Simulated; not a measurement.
Pd:
```
Pd
1.0
    2.69460     0.00000     0.00000
   -1.34730     2.33359     0.00000
    0.00000     0.00000    31.00000
Pd
2
Direct
  0.33333   0.66667   0.46214
  0.66667   0.33333   0.53786
```
The layer is periodic in x and y and isolated along z.

Relaxed with PBE.

Question: All from plane-wave PAW PBE, unless another level is named. Give the electronic character.

Answer: metallic.

Question: And the work function?

Answer: 5.26 eV.

Question: What about the gap with spin–orbit coupling?

Answer: none.

Space group P-3m1 (two close-packed atomic layers, one stacked over the hollows of the other). The layer was typed in or built on a layer type; whether it exists free-standing was not checked. The PBE relaxation kept the symmetry of its start; its stability against distortions is not shown here. The workflow began spin-polarised and lost its moments. Scalar-relativistic: spin–orbit coupling is off unless named, which matters more the heavier the elements.

Potentials: the later of the program's two PAW sets.
